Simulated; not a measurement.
An input:

Input:
```yaml
crystal:
  lattice:
    - [0.0, 2.7138312805, 2.7138312805]
    - [2.7138312805, 0.0, 2.7138312805]
    - [2.7138312805, 2.7138312805, 0.0]
  atoms:
    - { symbol: Ir, position: [0.0, 0.0, 0.0] }
    - { symbol: Zr, position: [0.5, 0.5, 0.5] }
kpoints:
  mp_grid: { grid: [13, 13, 13] }
  band_path:
    path:
      - [[0.0, 0.0, 0.0], [0.5, 0.0, 0.5], [0.625, 0.25, 0.625]]  # Γ-X-U
      - [[0.375, 0.375, 0.75], [0.0, 0.0, 0.0], [0.5, 0.5, 0.5], [0.5, 0.25, 0.75], [0.5, 0.0, 0.5]]  # K-Γ-L-W-X
    npoints: 18
basis: { xc_grid: 2 }
hamiltonian:
  xc: pbe
  pseudopotentials: { paw: { folder: ./paw }, kind: paw }
scf:
  n_extra_bands: 8
  convergence: { dr2_threshold: 0.0000000001 }
  occupations: { method: gaussian, width: 0.1 }
checkpoint: { write: metal.run }
output:
  forces: true
  stress: true
  eigenvalues: true
  cutoff_correction: 700 eV
  dos:
    e_range: [-15.0, 12.0]
    de: 0.05
    nscf_kmesh: { grid: [20, 20, 20] }
    projected: { site_lists: { cell: [Ir, Zr] } }
```

### Question
How many symmetry operations and irreducible k-points will the run report?

### Answer
48 operations, 84 of 2197 k-points.

### Question
With a cutoff of 420 eV, how many plane waves at Γ?

### Answer
749.

It took roughly 14 core-seconds on shared server cores.

Space group Fm-3m (rock salt). The start of the workflow was typed in or built on a structure type; neither database checked (COD, Materials Project) lists it. COD files the formula under space group No. 221, so this cell is another polymorph or a model. Whether it is the stable phase at ambient conditions was not checked. The PBE relaxation kept the symmetry of its start; its stability against distortions is not shown here. The run is not spin-polarised. Scalar-relativistic: spin–orbit coupling is off unless named, which matters more the heavier the elements.

Potentials: the earlier of the program's two PAW sets.

The program is a plane-wave DFT code.
